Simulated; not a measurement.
A run. Input:

Input:
```yaml
crystal:
  lattice:
    - [4.6250131808, 0.0, 0.0]
    - [-2.3125065904, 4.0053789074, 0.0]
    - [0.0, 0.0, 5.9027762249]
  atoms:
    - { symbol: Te, position: [0.2532742951, 0.0, 0.3333333333] }
    - { symbol: Te, position: [0.0, 0.2532742951, 0.6666666667] }
    - { symbol: Te, position: [0.7467257049, 0.7467257049, 0.0] }
kpoints:
  mp_grid: { grid: [7, 7, 5] }
  band_path:
    path:
      - [[0.0, 0.0, 0.0], [0.5, 0.0, 0.0], [0.3333333333, 0.3333333333, 0.0], [0.0, 0.0, 0.0], [0.0, 0.0, 0.5], [0.5, 0.0, 0.5], [0.3333333333, 0.3333333333, 0.5], [0.0, 0.0, 0.5]]  # Γ-M-K-Γ-A-L-H-A
      - [[0.5, 0.0, 0.5], [0.5, 0.0, 0.0]]  # L-M
      - [[0.3333333333, 0.3333333333, 0.5], [0.3333333333, 0.3333333333, 0.0]]  # H-K
      - [VBM, CBM]
    npoints: 12
hamiltonian:
  xc: r2scan
  pseudopotentials: { kind: paw }
scf:
  n_extra_bands: 8
  convergence: { dr2_threshold: 0.0000000001 }
  occupations: { method: fixed }
checkpoint: { write: static.run }
output:
  forces: true
  stress: true
  eigenvalues: true
  cutoff_correction: 700 eV
  dos:
    e_range: [-15.0, 12.0]
    de: 0.05
    nscf_kmesh: { grid: [11, 11, 7] }
    projected: { site_lists: { cell: [Te] } }
```

Output (shortened):

```
Pseudopotential: Te, paw, valence charge 16
Functional definition: r2SCAN
Crystal: 3 atoms, lattice volume = 109.349 Å³
Basis set: ecut = 500 eV, 2799 PW (Γ), exchange–correlation on 144×144×180 points (64 copies of the dense FFT grid, shifted against one another)
Bands: 32, of which v1, the nominal top of the filled ones, is band 24 counted from 1 (23 counted from 0)
Symmetry: 6 space group operations
Space group: P3121 (ITA 152), of the structure as read, at distance tolerance 4.8e-5 Å
k-points: 32 of 245 (time reversal used)
SCF iter   1: F=—  HF=-20984.457380 eV  |F-HF|=—  |Δ(HF+E_count)|=         —  Δρ=3.01e-3  dr2=7.41e-3  dr2_τ=3.42e-3  ethr=1.77e-3  ⟨swp⟩=4.8  Hψ=3783  notcnv=0  defer=185
preconditioner: auto → Resta (q_TF=auto, 2.378 Å⁻¹)
SCF iter   2: F=—  HF=-20984.467211 eV  |F-HF|=—  |Δ(HF+E_count)|=   9.83e-3  Δρ=1.75e-3  dr2=2.15e-3  dr2_τ=3.49e-5  ethr=1.54e-5  ⟨swp⟩=3.0  Hψ=2125  notcnv=0  defer=192
SCF iter   3: F=—  HF=-20984.468541 eV  |F-HF|=—  |Δ(HF+E_count)|=   1.33e-3  Δρ=4.91e-4  dr2=1.57e-4  dr2_τ=1.62e-5  ethr=4.47e-6  ⟨swp⟩=2.6  Hψ=1778  notcnv=0  defer=192
SCF iter   4: F=—  HF=-20984.468489 eV  |F-HF|=—  |Δ(HF+E_count)|=   5.17e-5  Δρ=1.73e-4  dr2=1.98e-5  dr2_τ=6.67e-7  ethr=3.27e-7  ⟨swp⟩=2.0  Hψ=1693  notcnv=0  defer=192
SCF iter   5: F=—  HF=-20984.468503 eV  |F-HF|=—  |Δ(HF+E_count)|=   1.36e-5  Δρ=2.81e-5  dr2=6.38e-7  dr2_τ=2.79e-8  ethr=4.12e-8  ⟨swp⟩=2.0  Hψ=1693  notcnv=0  defer=142
SCF iter   6: F=—  HF=-20984.468502 eV  |F-HF|=—  |Δ(HF+E_count)|=   2.77e-7  Δρ=8.21e-6  dr2=8.80e-8  dr2_τ=4.03e-9  ethr=1.33e-9  ⟨swp⟩=2.0  Hψ=1693  notcnv=0  defer=107
SCF iter   7: F=—  HF=-20984.468502 eV  |F-HF|=—  |Δ(HF+E_count)|=   7.83e-9  Δρ=1.19e-6  dr2=1.41e-9  dr2_τ=2.79e-11  ethr=1.83e-10  ⟨swp⟩=2.0  Hψ=1693  notcnv=0  defer=107
SCF iter   8: F=-20984.468502 eV  HF=-20984.468502 eV  |F-HF|=1.46e-11  |Δ(HF+E_count)|=   1.12e-9  Δρ=1.95e-7  dr2=3.60e-11  dr2_τ=1.29e-12  ethr=1.00e-12  ⟨swp⟩=12.4  Hψ=6767  notcnv=0
SCF 1 converged in 8 iterations: F = -20984.468502 eV  dr2 = 3.60e-11
NSCF: frozen V_eff on 34 k-points
NSCF: frozen V_eff on 34 k-points
NSCF: frozen V_eff on 34 k-points
NSCF: frozen V_eff on 34 k-points
NSCF: frozen V_eff on 16 k-points
NSCF: frozen V_eff on 19 k-points
NSCF: frozen V_eff on 24 k-points
NSCF: frozen V_eff on 19 k-points
NSCF: frozen V_eff on 13 k-points
NSCF: frozen V_eff on 14 k-points
NSCF: frozen V_eff on 10 k-points
NSCF: frozen V_eff on 10 k-points
NSCF: frozen V_eff on 10 k-points
NSCF: frozen V_eff on 4 k-points
NSCF: frozen V_eff on 10 k-points
NSCF: frozen V_eff on 10 k-points
NSCF: frozen V_eff on 12 k-points
NSCF: frozen V_eff on 4 k-points
NSCF: frozen V_eff on 124 k-points
NSCF: frozen V_eff on 94 k-points
SCF converged after 8 iterations
Free energy (F): -20984.468502 eV
Harris-Foulkes:  -20984.468502 eV  (|F-HF|=1.46e-11)
Internal energy: -20984.468502 eV  (E = F + TS)
E sigma→0 (E₀):  -20984.468502 eV
Estimated correction to a cutoff of 700 eV: -0.001941 eV
Fermi energy:    7.363318 eV
--- Per-component energies (eV) ---
  E_band       = -880.610313
  E_kinetic    = 538.304605
  E_local      = -4081.260228  (includes V_loc(G=0)·N_el)
  E_nonlocal   = -931.550722
  E_hartree    = 2539.658239
  E_xc         = -343.927570
  E_vxc        = -332.897911  (∫ρ·V_xc dr)
  E_paw        = -14058.568153  (= ΣΔE_a)
  E_vpaw       = -1173.004584  (= ΣTr[D̂ρ^β])
  E_aug_tail   = -0.000104  (compensation charges beyond the density's cutoff)
  E_vtau       = 20.481862  (kinetic-family band-sum trace: ∫τ·v_τ [+ j·A + Jᵃ·Aᵃ] dr)
  E_ewald      = -4647.979137
  E_core_change = 0.854566  (= ΣΔE_core)
  E_smearing   =  0.000000  (= −TS)
  E_closure    = 0.000000  (closes the sum)
  Σ components = -20984.468502   (vs F -20984.468502, Δ=0.00e0)
  [band-id]    e_kinetic+e_local+e_nonlocal+2·e_hartree+e_vxc+e_vpaw+e_augmentation_tail+e_vtau = -880.610604   (vs E_band -880.610313, Δ=-2.91e-4)
--- Forces (eV/Å), atoms counted from 1 ---
  atom   1  Te    -0.00005739     0.00000000     0.00000000
  atom   2  Te     0.00002870    -0.00004970     0.00000000
  atom   3  Te     0.00002870     0.00004970     0.00000000
  max |Σ_I F_I| component: 2.31e-18 eV/Å
--- Stress (GPa, compression-positive) ---
        0.000678       0.000000       0.000000
        0.000000       0.000678       0.000000
        0.000000       0.000000      -0.000200
  P = ⅓ Tr σ = 0.0004 GPa (0.004 kbar)
--- Band table (eV; the first three rows and the last of 32) ---
  k-point 0: bands = ["-30.6631", "-30.6631", "-30.6013", "-30.5944", "-30.5944", "-30.5168", "-30.4287", "-30.4228", "-30.4228", "-30.3844", "-30.3844", "-30.3835", "-30.3623", "-30.3259", "-30.3259", "-6.3210", "-2.9119", "-2.9119", "4.3254", "4.5339", …
  k-point 1: bands = ["-30.6803", "-30.6415", "-30.6029", "-30.6012", "-30.5841", "-30.5256", "-30.4287", "-30.4263", "-30.4188", "-30.3863", "-30.3833", "-30.3832", "-30.3576", "-30.3298", "-30.3243", "-6.1700", "-4.0364", "-1.7750", "4.0301", "4.4156", …
  k-point 2: bands = ["-30.6895", "-30.6214", "-30.6088", "-30.6048", "-30.5683", "-30.5464", "-30.4287", "-30.4282", "-30.4159", "-30.3878", "-30.3829", "-30.3827", "-30.3473", "-30.3371", "-30.3239", "-5.7226", "-4.9983", "-0.9504", "3.5434", "4.6373", …
  k-point 31: bands = ["-30.6887", "-30.6191", "-30.6076", "-30.6031", "-30.5678", "-30.5460", "-30.4300", "-30.4284", "-30.4147", "-30.3907", "-30.3819", "-30.3807", "-30.3564", "-30.3433", "-30.3136", "-4.9721", "-4.4337", "-2.4082", "2.4355", "2.7402", …
```

Cost: around 126 core-seconds (rough) on shared cores.

Space group P3_121 (trigonal Se type). Symmetry was held in the r²SCAN relaxation. A crystal of weakly bound chains computed without a dispersion correction: the cell and the soft elastic constants depend strongly on that. Spin–orbit coupling is left out wherever it is not named.

Potentials: the later of the program's two PAW sets.

The program is a plane-wave DFT code.
